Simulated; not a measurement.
Ti2C in space group Fd-3m (No. 227; Ti on 32e, C on 16d) at seven volumes, PBEsol in a plane-wave PAW code, atoms relaxed at each in a fixed cubic cell. One row is withheld.

| V (Å³/atom) | P (GPa) |
|---|---|
| 11.842 | 17.22 |
| 12.233 | 10.59 |
| 12.623 | 4.90 |
| 13.014 | 0.01 |
| 13.404 | ? |
| 13.795 | -7.69 |
| 14.185 | -10.68 |

**Question.** Fit the shown pressures and predict the withheld one.

**Answer.** P = (3/2)B₀(x^(7/2) − x^(5/2))[1 + (3/4)(B′ − 4)(x − 1)] with x = (V₀/V)^(2/3). Least squares on the six rows gives V₀ = 13.017 Å³/atom, B₀ = 149 GPa, B′ = 4.22. At V = 13.404, x = 0.9807 and P = -4.10 GPa. The run itself gave -4.15 GPa.

The first step of the workflow began from a Materials Project structure, measured or hypothetical; the Crystallography Open Database copy checked does not list it. Whether it is the stable phase at ambient conditions was not checked. The cell was relaxed with PBEsol under the symmetry of its start; of distortions, only those at the zone centre were tested. The run is not spin-polarised.

Potentials: the later of the program's two PAW sets.
